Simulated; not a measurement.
A scan (energy against volume; even scaling of the relaxed cell, symmetry kept) gave these values. Level of theory: PBEsol (plane waves to 420 eV, PAW, scalar-relativistic).

- Bulk modulus at fixed cell shape B₀ (third-order Birch-Murnaghan fit): 20.5 GPa
- Pressure derivative B₀′ (fit): 3.0
- Equilibrium volume of the fit: 33.29 Å³/atom

### Question
Of these crystals, all scanned alike, which one is it?
A. Hf (hcp, Mg type)
B. Ba₂N (space group R-3m)
C. LiHfSe₂ (space group P-3m1)
D. La(BC)₂ (space group P4/mbm)

### Answer
B, Ba₂N (space group R-3m). The others have, for the bulk modulus at fixed cell shape: LiHfSe2 59.4 GPa, La(BC)2 187 GPa, Hf 114 GPa

All were relaxed with their symmetry unable to fall. Hf is run without spin polarisation. La(BC)2 is run without spin polarisation. LiHfSe2 is run without spin polarisation. Spin-orbit coupling is left out. This structure of LiHfSe2 comes from the Materials Project and wasn't matched to a measured cell, so whether it has been observed is unchecked. With the shape held, the modulus is that of even scaling; a crystal free to change shape is softer.

(A scan under strain: stresses follow from slopes of the energy per volume, elastic moduli from its curvatures.)
